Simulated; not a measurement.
RbGdSe$_{2}$ in space group R-3m (No. 166; Rb on 3a, Gd on 3b, Se on 6c), r²SCAN in a plane-wave PAW code. The conduction-band minimum lies at F, with 3 equivalent valleys. Second derivatives d²E/dk² of the lowest band at one valley (eV·Å²), along Cartesian directions:

| direction | d²E/dk² |
|---|---|
| [100] | 12.21 |
| [010] | 21.38 |
| [001] | 10.42 |
| [110] | 8.854 |
| [101] | 7.374 |
| [011] | 13.63 |

Find the principal effective masses, the density-of-states mass and the conductivity mass.

Off-diagonal terms follow from H_xy = H[110] − (H_xx + H_yy)/2, and m*/mₑ = 7.620 eV·Å² over each eigenvalue: 0.29, 0.55, 1.8. One valley's DOS mass (m₁m₂m₃)^(1/3) = 0.66, conductivity mass 3/(Σ 1/mᵢ) = 0.52 mₑ.

What effective density of states Nc follows at 300 K for parabolic valleys, if the ferromagnetic bands are kept at that temperature?

Nc = 2.509e19 × 3 × (0.66)^(3/2) / 2 (one spin channel) ≈ 2.0e19 cm⁻³.

The first step of the workflow began from a Materials Project structure, measured or hypothetical; the Crystallography Open Database files this formula in space group No. 166, but the cells were not matched. Its standing as an ambient phase is unchecked. The cell was relaxed with r²SCAN under the symmetry of its start; whether a distortion lowers the energy is not shown. Spin order of the final state: ferromagnetic. Of 4 collinear orders compared on coarse meshes, two antiferromagnetic ones came out slightly lower in energy, with wider gaps; the near-tie went to the ferromagnetic order, so the masses and the single spin channel belong to that order and not to a ground state. The 4f shell is in the valence, and the state reached may lie above the lowest one. Other orbital occupations within this spin state were not tried. No Hubbard U is applied. Spin–orbit coupling is left out wherever it is not named.

Potentials: the later of the program's two PAW sets.

Edges and masses are those of Kohn–Sham bands, whose gap is no quasiparticle gap.
